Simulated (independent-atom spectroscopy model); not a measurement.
Er₅Ge₃C: ion backscattering

Material: Er₅Ge₃C, density 9.142 g/cm³ (from a DFT-relaxed cell). Simulated ion backscattering from a thin film (Rutherford cross sections with L'Ecuyer screening, mean atomic weights, no energy loss or resonances); ideal resolution, and atoms about as light as the ion give no peak.

Input settings:

```yaml
task: "rbs"
elements: ["Er", "Ge", "C"]
counts: [5, 3, 1]
density: 9.142   # g/cm^3
ion: "He"
ion_energy: 2.0   # MeV
scattering_angle: 170   # deg
```

Conditions: 2 MeV ⁴He ions, scattering angle 170°.

```
energy (keV)  assignment  relative intensity  kinematic factor  cross section (b/sr)
         505           C                0.13            0.2526                0.0375
        1607          Ge                13.3            0.8033                  1.33
        1819          Er               100.0            0.9094                  5.99
```

Question: How do the shares of the listed intensity compare with the atomic fractions?

Answer: Er: 88.1 % of the intensity, 55.6 % of the atoms; Ge: 11.8 % of the intensity, 33.3 % of the atoms; C: 0.1 % of the intensity, 11.1 % of the atoms. The Rutherford cross section grows roughly as Z².
